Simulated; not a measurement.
B6P:
```xyz
14
Lattice="2.9900 1.7263 3.9428 -2.9900 1.7263 3.9428 0.0000 -3.4525 3.9428" Properties=species:S:1:pos:R:3 pbc="T T T"
B     -1.5955     0.9212     4.2792
B      1.5955    -0.9212     7.5492
B      0.0000    -1.8424     4.2792
B      0.0000     1.8424     7.5492
B      1.5955     0.9212     4.2792
B     -1.5955    -0.9212     7.5492
B     -0.9382     0.5417     1.3884
B      0.9382    -0.5417    10.4400
B      0.0000    -1.0833     1.3884
B      0.0000     1.0833    10.4400
B      0.9382     0.5417     1.3884
B     -0.9382    -0.5417    10.4400
P      0.0000     0.0000     4.7920
P      0.0000     0.0000     7.0364
```

This is the r²SCAN-relaxed structure.

### Question
All from plane-wave PAW r²SCAN, unless another level is named. Predict the Bader charges.

### Answer
B +0.13, P -0.79 e.

Space group R-3m. The workflow started from a Materials Project entry (that database holds measured and hypothetical structures alike); the Crystallography Open Database copy checked does not list it. Whether it is the stable phase at ambient conditions was not checked. The cell was relaxed with r²SCAN under the symmetry of its start; its stability against distortions is not shown here.

Potentials: the later of the program's two PAW sets.
